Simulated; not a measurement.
A run. Input:

Input:
```yaml
crystal:
  lattice:
    - [5.4854, 0.0, 0.0]
    - [0.0, 5.4854, 0.0]
    - [0.0, 0.0, 5.4854]
  atoms:
    - { symbol: B, position: [0.25, 0.0, 0.5] }
    - { symbol: B, position: [0.5, 0.25, 0.0] }
    - { symbol: B, position: [0.5, 0.75, 0.0] }
    - { symbol: B, position: [0.75, 0.0, 0.5] }
    - { symbol: B, position: [0.0, 0.5, 0.75] }
    - { symbol: B, position: [0.0, 0.5, 0.25] }
    - { symbol: P, position: [0.25, 0.5, 0.0] }
    - { symbol: P, position: [0.0, 0.25, 0.5] }
    - { symbol: P, position: [0.0, 0.75, 0.5] }
    - { symbol: P, position: [0.75, 0.5, 0.0] }
    - { symbol: P, position: [0.5, 0.0, 0.75] }
    - { symbol: P, position: [0.5, 0.0, 0.25] }
kpoints:
  mp_grid: { grid: [5, 5, 5] }
basis: { xc_grid: 2 }
hamiltonian:
  xc: pbe
  pseudopotentials: { kind: paw }
scf:
  occupations: { method: gaussian, width: 0.05 }
relax:
  f_tol: 0.02
  max_steps: 150
  cell: {}
output: { eigenvalues: true }
```

Output (shortened):

```
Pseudopotential: B, paw, valence charge 3
Pseudopotential: P, paw, valence charge 5
Functional definition: PBE
Crystal: 12 atoms, lattice volume = 165.054 Å³
Basis set: ecut = 420 eV, 3239 PW (Γ), exchange–correlation on 80×80×80 points (8 copies of the dense FFT grid, shifted against one another)
Bands: 36, of which v1, the nominal top of the filled ones, is band 24 counted from 1 (23 counted from 0)
Symmetry: 48 space group operations
Space group: Pm-3n (ITA 223), of the structure as read, at distance tolerance 5.5e-5 Å
k-points: 10 of 125
SCF 1 converged in 7 iterations: F = -5470.987250 eV  dr2 = 7.46e-10
relax step   1: F+E_penalty+E_count = -5470.98725037 eV  Δ(F+E_penalty+E_count) = +0.000e0 eV  max|allowed force component| = 1.224e-17 eV/Å  Δτ_max = 0.0000 Å  P = +8.035 GPa  Ω = 165.054 Å³  (7 SCF iters, dr2 threshold 1.00e-7 eV, accepted)
Crystal: 12 atoms, lattice volume = 169.981 Å³
Basis set: ecut = 420 eV, 3287 PW (Γ), exchange–correlation on 80×80×80 points (8 copies of the dense FFT grid, shifted against one another)
SCF 2 converged in 6 iterations: F = -5471.163844 eV  dr2 = 2.37e-8
relax step   2: F+E_penalty+E_count = -5471.16384376 eV  Δ(F+E_penalty+E_count) = -1.766e-1 eV  max|allowed force component| = 2.848e-17 eV/Å  Δτ_max = 0.0000 Å  P = +3.760 GPa  Ω = 169.981 Å³  energy of the carried Pulay correction = -3.323e-3 eV  (6 SCF …
Crystal: 12 atoms, lattice volume = 174.564 Å³
Basis set: ecut = 420 eV, 3407 PW (Γ), exchange–correlation on 80×80×80 points (8 copies of the dense FFT grid, shifted against one another)
SCF 3 converged in 6 iterations: F = -5471.217361 eV  dr2 = 2.11e-8
relax step   3: F+E_penalty+E_count = -5471.21736059 eV  Δ(F+E_penalty+E_count) = -5.352e-2 eV  max|allowed force component| = 3.329e-17 eV/Å  Δτ_max = 0.0000 Å  P = +0.264 GPa  Ω = 174.564 Å³  energy of the carried Pulay correction = -6.327e-3 eV  (6 SCF …
Crystal: 12 atoms, lattice volume = 174.920 Å³
SCF 4 converged in 5 iterations: F = -5471.217434 eV  dr2 = 8.98e-9
relax step   4: F+E_penalty+E_count = -5471.21743430 eV  Δ(F+E_penalty+E_count) = -7.371e-5 eV  max|allowed force component| = 3.137e-17 eV/Å  Δτ_max = 0.0000 Å  P = +0.010 GPa  Ω = 174.920 Å³  energy of the carried Pulay correction = -6.557e-3 eV  (5 SCF …
Crystal: 12 atoms, lattice volume = 174.920 Å³
SCF 5 converged in 5 iterations: F = -5471.225728 eV  dr2 = 1.18e-11
relax step   5: F+E_penalty+E_count = -5471.22572789 eV  Δ(F+E_penalty+E_count) = -8.294e-3 eV  max|allowed force component| = 3.176e-17 eV/Å  Δτ_max = 0.0000 Å  P = +0.071 GPa  Ω = 174.920 Å³  stress off target by 7.07e-2 GPa  SCF on the basis re-selected at …
Crystal: 12 atoms, lattice volume = 175.019 Å³
SCF 6 converged in 5 iterations: F = -5471.225689 eV  dr2 = 6.64e-10
relax step   6: F+E_penalty+E_count = -5471.22568869 eV  Δ(F+E_penalty+E_count) = +3.920e-5 eV  max|allowed force component| = 3.939e-17 eV/Å  Δτ_max = 0.0000 Å  P = +0.001 GPa  Ω = 175.019 Å³  energy of the carried Pulay correction = -6.137e-5 eV  (5 SCF …
Crystal: 12 atoms, lattice volume = 175.019 Å³
SCF 7 converged in 4 iterations: F = -5471.225759 eV  dr2 = 3.12e-11
relax step   7: F+E_penalty+E_count = -5471.22575932 eV  Δ(F+E_penalty+E_count) = -7.063e-5 eV  max|allowed force component| = 4.024e-17 eV/Å  Δτ_max = 0.0000 Å  P = +0.001 GPa  Ω = 175.019 Å³  stress off target by 9.42e-4 GPa  SCF on the basis re-selected at …
SCF converged after 4 iterations
Stability not checked: this state was not tested for a lower state beside it, because too few of the mixer's solves of this state at the end of the SCF gave a …
Free energy (F): -5471.225759 eV
Harris-Foulkes:  -5471.225759 eV  (|F-HF|=7.28e-12)
Internal energy: -5471.225759 eV  (E = F + TS)
E sigma→0 (E₀):  -5471.225759 eV
Fermi energy:    6.944385 eV
--- Per-component energies (eV) ---
  E_band       = 15.868611
  E_kinetic    = 723.447095
  E_local      = -852.745215  (includes V_loc(G=0)·N_el)
  E_nonlocal   = 270.736215
  E_hartree    = 266.627181
  E_xc         = -565.270044
  E_vxc        = -597.748792  (∫ρ·V_xc dr)
  E_paw        = -3887.567001  (= ΣΔE_a)
  E_vpaw       = -61.075150  (= ΣTr[D̂ρ^β])
  E_aug_tail   = 0.000001  (compensation charges beyond the density's cutoff)
  E_ewald      = -1426.453990
  E_smearing   =  0.000000  (= −TS)
  E_closure    = 0.000000  (closes the sum)
  Σ components = -5471.225759   (vs F -5471.225759, Δ=0.00e0)
--- Forces (eV/Å), atoms counted from 1 ---
  atom   1  B      0.00000000     0.00000000     0.00000000
  atom   2  B      0.00000000     0.00000000     0.00000000
  atom   3  B      0.00000000     0.00000000     0.00000000
  atom   4  B      0.00000000     0.00000000     0.00000000
  atom   5  B      0.00000000     0.00000000     0.00000000
  atom   6  B      0.00000000     0.00000000     0.00000000
  atom   7  P      0.00000000     0.00000000     0.00000000
  atom   8  P      0.00000000     0.00000000     0.00000000
  atom   9  P      0.00000000     0.00000000     0.00000000
  atom  10  P      0.00000000     0.00000000     0.00000000
  atom  11  P      0.00000000     0.00000000     0.00000000
  atom  12  P      0.00000000     0.00000000     0.00000000
  max |Σ_I F_I| component: 2.31e-17 eV/Å
--- Stress (GPa, compression-positive) ---
        0.000942       0.000000       0.000000
        0.000000       0.000942       0.000000
        0.000000       0.000000       0.000942
  P = ⅓ Tr σ = 0.0009 GPa (0.009 kbar)
--- Band table (eV; the first three rows and the last of 10) ---
  k-point 0: bands = ["-8.2586", "-6.2680", "-6.2680", "-3.4873", "-3.4873", "-3.4873", "-2.2378", "-2.2378", "-1.0943", "-0.9701", "-0.9701", "-0.9701", "2.6007", "2.6007", "2.6007", "3.6522", "3.6522", "3.6522", "4.0537", "4.0537", "4.0537", "6.6290", …
  k-point 1: bands = ["-8.1247", "-6.5571", "-6.1174", "-4.0632", "-3.4398", "-3.4398", "-2.2824", "-2.2492", "-1.0644", "-1.0644", "-0.6357", "0.0105", "2.4417", "2.4417", "2.7103", "3.2261", "3.6760", "3.6760", "3.8729", "4.2147", "4.2147", "5.6951", …
  k-point 2: bands = ["-7.7389", "-7.1622", "-5.6713", "-4.9550", "-3.3550", "-3.3550", "-2.3070", "-2.2794", "-1.2288", "-1.2288", "0.6511", "1.7529", "2.0976", "2.5145", "2.5145", "3.0188", "3.0249", "3.0249", "3.4554", "3.7704", "5.1569", "5.1569", …
  k-point 9: bands = ["-6.7596", "-6.3337", "-6.3337", "-5.5827", "-5.5827", "-5.3171", "0.2578", "0.2697", "0.4604", "0.4827", "0.4827", "1.2738", "1.2738", "2.0278", "2.5460", "2.8598", "2.8598", "3.3292", "3.3292", "3.4318", "4.0983", "4.0983", "4.1551", …
--- Relaxed structure (5 steps of the walk, 5 accepted, 2 SCFs on fresh bases) ---
  F+E_penalty+E_count = -5471.22575932 eV   max|allowed force component| = 4.024e-17 eV/Å   (the final SCF, on the basis selected at the relaxed cell)
  cell:  # Å, volume = 175.0193 Å³
    - [5.5936507580875166, 0.0, 0.0]
    - [0.0, 5.5936507580875166, 0.0]
    - [0.0, 0.0, 5.5936507580875166]
  atoms:
    - { symbol: B, position: [0.25, 0.0, 0.5] }
    - { symbol: B, position: [0.5, 0.25, 0.0] }
    - { symbol: B, position: [0.5, 0.75, 0.0] }
    - { symbol: B, position: [0.75, 0.0, 0.5] }
    - { symbol: B, position: [0.0, 0.5, 0.75] }
    - { symbol: B, position: [0.0, 0.5, 0.25] }
    - { symbol: P, position: [0.25, 0.5, 0.0] }
    - { symbol: P, position: [0.0, 0.25, 0.5] }
    - { symbol: P, position: [0.0, 0.75, 0.5] }
    - { symbol: P, position: [0.75, 0.5, 0.0] }
    - { symbol: P, position: [0.5, 0.0, 0.75] }
    - { symbol: P, position: [0.5, 0.0, 0.25] }
```

Cost: very roughly 30 core-seconds on shared cores.

The start of the workflow was typed in or built on a structure type; neither database checked (COD, Materials Project) lists it. It is not the phase usual at ambient conditions (space group No. 216). Symmetry was held in the PBE relaxation; its stability against distortions is not shown here.

Potentials: the later of the program's two PAW sets.

The program is a plane-wave DFT code.
